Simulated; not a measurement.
**Polymorphs of GdTaO₃**

Level of theory: DFT PBE, scalar-relativistic, plane waves, PAW. All cells share a 420 eV cutoff and Γ-centred k meshes spaced at most about 0.3 Å⁻¹ (about 0.25 or finer for metals, 2π included). Spin is collinear.

Formation energies are uncorrected and refer to the elements' standard structures at the same level (O₂ as a molecule).

All energies are static (0 K, no zero-point motion). The comparison covers the computed candidates alone. These runs have no spin–orbit coupling, which can matter for Ta. In such compounds of Gd a zero gap at this level may well be an artefact, since no Hubbard U is applied. Another magnetic order may lie lower.

Invented guesses were relaxed alike, and ends that match in structure, energy and magnetic state were merged. ΔE counts from the first row. Coordination counts O atoms around Gd and Ta (those within 1.25 times the shortest such distance or 1.15 times the sum of covalent radii, 1.27 where that leaves under three; a plus sign parts nearer from farther groups; the shortest distance is added where it exceeds 1.18 times the sum of covalent radii). The ends were matched against large subsets of the Crystallography Open Database and the Materials Project, so a missing match doesn't prove that a structure is unreported.

```
#         reached from               type and space group  atoms  Å³/atom            coordination  ΔE (meV/atom)  gap on mesh (eV)                                         moments  in databases
1   SrZrO3 type (P4mm)                      P4mm (No. 99)      5     13.7            Gd 4+4, Ta 6              0              0.00                                parallel, 6.6 μB      no match
2  Sr3AsN type (Pm-3m)  cubic perovskite, Pm-3m (No. 221)      5     13.2             Gd 12, Ta 6             19              0.00                                parallel, 6.6 μB      no match
3  Mn3SnN type (Pm-3m)  cubic perovskite, Pm-3m (No. 221)      5     16.0  Gd 6, Ta 12 from 3.0 Å           1730              0.00  opposed, unequal moments (Gd +6.6, Ta -1.8 μB)      no match
4          random cell                   P6/mmm (No. 191)      5     20.0  Gd 12 from 3.9 Å, Ta 6           2102              0.00                                parallel, 6.9 μB      no match
```

The lowest: Space group P4mm (No. 99), tetragonal, a = 4.113 Å, c = 4.045 Å. Around Gd lie 4 O at 2.44 Å, 4 O at 2.98 Å, 4 Ta at 3.23 Å, 4 O at 3.41 Å and 4 Ta at 3.93 Å; Ta has 6 O at 2.00–2.06 Å, 4 Gd at 3.23 Å and 4 Gd at 3.93 Å; around O on a site of symmetry 4mm lie 2 Ta at 2.00–2.04 Å; O on a site of symmetry 2mm is surrounded by 2 Ta at 2.06 Å and 2 Gd at 2.44 Å. Its energy over the elements is −2.60 eV/atom. A negative formation energy is needed for stability but isn't enough: competing phases decide. An observed structure of this formula, if there is one, may be missing.

```cif
data_structure
_symmetry_space_group_name_H-M 'P4mm'
_symmetry_Int_Tables_number 99
_cell_length_a 4.1125
_cell_length_b 4.1125
_cell_length_c 4.0454
_cell_angle_alpha 90.000
_cell_angle_beta 90.000
_cell_angle_gamma 90.000
_cell_volume 68.42
loop_
_atom_site_label
_atom_site_type_symbol
_atom_site_symmetry_multiplicity
_atom_site_Wyckoff_symbol
_atom_site_fract_x
_atom_site_fract_y
_atom_site_fract_z
_atom_site_occupancy
Gd1 Gd 1 b 0.50000 0.50000 0.62045 1
Ta1 Ta 1 a 0.00000 0.00000 0.96707 1
O1 O 1 a 0.00000 0.00000 0.46257 1
O2 O 2 c 0.50000 0.00000 0.94695 1
```

The second: Space group Pm-3m (No. 221), cubic, a = 4.041 Å. Gd has 12 O at 2.86 Å and 8 Ta at 3.50 Å; Ta has 6 O at 2.02 Å and 8 Gd at 3.50 Å; around O lie 2 Ta at 2.02 Å, 4 Gd at 2.86 Å and 8 O at 2.86 Å. Counting O atoms around Gd and Ta, the first has Gd 4+4, Ta 6 and the second has Gd 12, Ta 6. Cells relaxed within their symmetry can be saddle points.

```cif
data_structure
_symmetry_space_group_name_H-M 'P 1'
_symmetry_Int_Tables_number 1
_cell_length_a 4.0405
_cell_length_b 4.0405
_cell_length_c 4.0405
_cell_angle_alpha 90.000
_cell_angle_beta 90.000
_cell_angle_gamma 90.000
_cell_volume 65.97
loop_
_atom_site_label
_atom_site_type_symbol
_atom_site_fract_x
_atom_site_fract_y
_atom_site_fract_z
_atom_site_occupancy
Gd1 Gd 0.00000 0.00000 0.00000 1
Ta1 Ta 0.50000 0.50000 0.50000 1
O1 O 0.00000 0.50000 0.50000 1
O2 O 0.50000 0.50000 0.00000 1
O3 O 0.50000 0.00000 0.50000 1
```

Some candidate types were left out of the draw beforehand, so a known form may be missing.
